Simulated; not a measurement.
Ga in space group P2_1/m (No. 11; Ga on 2e) at seven volumes, DFT-LDA with PAW potentials, shape and atoms relaxed at each. One row is withheld.

```json
[
 {"V (Å³/atom)": "15.736", "P (GPa)": "8.01"},
 {"V (Å³/atom)": "16.255", "P (GPa)": "4.80"},
 {"V (Å³/atom)": "16.773", "P (GPa)": "2.15"},
 {"V (Å³/atom)": "17.292", "P (GPa)": "0.00"},
 {"V (Å³/atom)": "17.811", "P (GPa)": "-1.77"},
 {"V (Å³/atom)": "18.330", "P (GPa)": "-3.28"},
 {"V (Å³/atom)": "18.849", "P (GPa)": "?"}
]
```

Task: Fit the shown pressures and predict the withheld one.

Result: P = (3/2)B₀(x^(7/2) − x^(5/2))[1 + (3/4)(B′ − 4)(x − 1)] with x = (V₀/V)^(2/3). Least squares on the six rows gives V₀ = 17.290 Å³/atom, B₀ = 65.6 GPa, B′ = 5.49. At V = 18.849, x = 0.9441 and P = -4.47 GPa. The run itself gave -4.53 GPa.

The workflow started from a Materials Project entry (that database holds measured and hypothetical structures alike); the Crystallography Open Database files this formula in space group No. 63, but the cells were not matched. It is not the phase usual at ambient conditions (space group No. 64). The cell lies within 0.08 Å of space group Cmcm, so the lower symmetry may be a remainder of the relaxation. The LDA relaxation kept the symmetry of its start; of distortions, only those at the zone centre were tested.

Potentials: the later of the program's two PAW sets.
